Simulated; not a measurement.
Fields on a plane of hypothetical SnSe2 (2H-MoS2 type, space group P6_3/mmc)

```
CELL_PARAMETERS angstrom
      3.83345     0.00000     0.00000
     -1.91673     3.31987     0.00000
      0.00000     0.00000    11.50657
ATOMIC_POSITIONS crystal
  Sn 0.33333 0.66667 0.25000
  Sn 0.66667 0.33333 0.75000
  Se 0.33333 0.66667 0.59895
  Se 0.66667 0.33333 0.09895
  Se 0.66667 0.33333 0.40105
  Se 0.33333 0.66667 0.90105
```

The slice is a (0001) plane (indices of the conventional cell) through the point (0.667, 0.333, 0.099) (fractional), spanned by u = [110] and v = [1 -1 0] in vectors of this cell: u (3.83 Å) and v (6.64 Å, at 90° to u). It covers one period; positions are fractions (u, v).

Atoms on it: Se at (0.00, 0.00); Se at (0.50, 0.50).

The numbers are results of PBE-D3(BJ) (plane waves to 420 eV, PAW, scalar-relativistic), not measurements. k mesh 14×14×4. These are valence fields of a PAW run, semicore shells included where kept as valence: close to a nucleus they are smooth pseudo fields. SnSe2 was placed on the 2H-MoS2 prototype; in this space group it isn't among the measured cells at hand, so it is a hypothetical phase, unless it forms under other conditions; the measured ambient cells at hand have space group No. 164. SnSe2 was relaxed with its symmetry unable to fall.

```
|887755332211001122335577|
|555544331100000011334455|
|333333221100000011223333|
|222222110000000000112222|
|111111110011111100111111|
|111111111122222211111111|
|111111223333333333221111|
|111122334455555544332211|
|111122335577887755332211|
|111122445588998855442211|
|001122335577887755332211|
|000011334455555544331100|
|000011223333333333221100|
|000000112222222222110000|
|111100111111111111110011|
|222211111111111111111122|
|333333221111111111223333|
|555544332211111122334455|
|887755332211111122335577|
|998855442211111122445588|
```
Scale: ten equal steps from -1.52 (start of '0') to 1.66 (end of '9'), in the order '0123456789'. Values: log₁₀ of the valence density in e/Å³. The map has 12 points along u (two characters each, u = 0 at the left) and 20 along v (v = 0 in the bottom row). The scale is logarithmic, as a density can span decades between atoms and voids.

```
|xxx0689860xx|
|xxx2799972xx|
|x03799999730|
|567899999876|
|788999999988|
|788876667888|
|777630x03677|
|8872xxxxx278|
|8850xxxxx058|
|985xxxxxxx58|
|9860xxxxx068|
|9972xxxxx279|
|999730x03799|
|999876567899|
|999988788999|
|667888788876|
|x03677777630|
|xxx2788872xx|
|xxx0588850xx|
|xxxx58985xxx|
```
Scale: ten equal steps from -2.00 (start of '0') to 6.23 (end of '9'), in the order '0123456789'. Values: electrostatic potential energy of an electron, from the cell's mean, in eV. The map has 12 points along u (one character each, u = 0 at the left) and 20 along v (v = 0 in the bottom row). Points within 1 Å of a nucleus are blanked (x), as the pseudised field means little there. Values under -2 eV are set to -2. The zero, the cell's mean, hangs on the PAW cores.
